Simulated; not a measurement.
MgSe:
```cif
data_Mg4Se4
_chemical_formula_sum 'Se4 Mg4'
_space_group_name_H-M_alt 'F-43m'
_space_group_IT_number 216
_space_group_name_Hall 'F -4 2 3'
_cell_length_a 5.99509
_cell_length_b 5.99509
_cell_length_c 5.99509
_cell_angle_alpha 90.000
_cell_angle_beta 90.000
_cell_angle_gamma 90.000
loop_
_atom_site_label
_atom_site_type_symbol
_atom_site_symmetry_multiplicity
_atom_site_Wyckoff_symbol
_atom_site_fract_x
_atom_site_fract_y
_atom_site_fract_z
_atom_site_occupancy
Se1 Se 4 c 0.25000 0.25000 0.25000 1
Mg1 Mg 4 a 0.00000 0.00000 0.00000 1
```
(The calculation used a cell of 2 atoms; values per cell refer to that cell.)

Relaxed with PBE.

Task: Give the optical modes at the zone centre with their infrared and Raman activity from DFPT, plane-wave PAW PBE.

Result: Transverse frequencies, without the LO–TO term; a row sums one degenerate level.

```json
[
 {"ω (cm⁻¹)": "261", "degeneracy": "3", "IR ((D/Å)²/amu)": "13.62", "Raman (Å⁴/amu)": "10", "activity": "IR+Raman", "symmetry": "T2"}
]
```

Task: How high does the top mode go among those that the LO–TO term moves?

Result: 327 cm⁻¹ for q along x.

A made-up cell: these elements were put on the sites of a structure type; the Crystallography Open Database copy checked does not list it. COD files the formula under space group No. 225, so this cell is another polymorph or a model. Its standing as an ambient phase is unchecked. Symmetry was held in the PBE relaxation; phonons on a q-mesh show no instability.

Potentials: the later of the program's two PAW sets.
